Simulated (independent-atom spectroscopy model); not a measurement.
**Ion backscattering of Cs₂LiMoBr₆**

Material: Cs₂LiMoBr₆, density 4.31 g/cm³ (from a DFT-relaxed cell). Simulated ion backscattering from a thin film (Rutherford cross sections with L'Ecuyer screening, mean atomic weights, no energy loss or resonances); ideal resolution, and atoms about as light as the ion give no peak.

Input settings:

```yaml
task: "rbs"
elements: ["Cs", "Li", "Mo", "Br"]
counts: [2, 1, 1, 6]
density: 4.31   # g/cm^3
ion: "He"
ion_energy: 1.5   # MeV
scattering_angle: 120   # deg
```

Conditions: 1.5 MeV ⁴He ions, scattering angle 120°.

```
energy (keV)  assignment  relative intensity  kinematic factor  cross section (b/sr)
         202          Li               0.077            0.1344                0.0228
        1291          Br               100.0            0.8603                  4.96
        1323          Mo                24.0            0.8823                  7.14
        1370          Cs                81.9            0.9136                  12.2
```
